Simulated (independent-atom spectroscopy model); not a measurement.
# MgBi₄O₈: microprobe k-ratios

Material: MgBi₄O₈, density 8.01 g/cm³ (from a DFT-relaxed cell). k-ratios are calculated against notional pure-element standards by Monte Carlo with 8000 tracks; absorption is included, secondary fluorescence is not, and H to Be give no line. Absorption of lines under 1 keV comes from tables that are poor there, so their k-ratios are uncertain by tens of per cent; lines near an edge of the matrix are ill-defined too.

Input settings:

```yaml
task: "epma"
elements: ["Mg", "Bi", "O"]
counts: [1, 4, 8]
density: 8.01   # g/cm^3
beam_energy: 5.0   # keV
take_off_angle: 40   # deg
```

Beam 5 keV at normal incidence, take-off angle 40°.

```
 line  mass share (%)  k-ratio  k / mass fraction  escaping fraction  mean depth (nm)
Mg Kα             2.5   0.0339               1.38               0.85               40
Bi Mα            84.6    0.723               0.85               0.97               32
 O Kα            13.0    0.152               1.17               0.64               45
```

Run: 0.23 s of CPU time on 1 thread of Intel(R) Xeon(R) Processor @ 2.60GHz (shared host), peak memory 0.87 GiB. The time includes the standards where they had not yet been cached.
